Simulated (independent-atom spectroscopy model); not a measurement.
## Ion backscattering of TbSnRh

Material: TbSnRh, density 10.029 g/cm³ (from a DFT-relaxed cell). Simulated ion backscattering from a thin film (Rutherford cross sections with L'Ecuyer screening, mean atomic weights, no energy loss or resonances); ideal resolution, and atoms about as light as the ion give no peak.

Conditions: 0.1 MeV ¹H ions, scattering angle 170°.

```csv
energy (keV),assignment,relative intensity,kinematic factor,cross section (b/sr)
96.2,Rh,50.7,0.9619,245
96.7,Sn,61.7,0.9669,299
97.5,Tb,100.0,0.9752,484
```

Q: How do the shares of the listed intensity compare with the atomic fractions?

A: Tb: 47.1 % of the intensity, 33.3 % of the atoms; Sn: 29.1 % of the intensity, 33.3 % of the atoms; Rh: 23.9 % of the intensity, 33.3 % of the atoms. The Rutherford cross section grows roughly as Z².
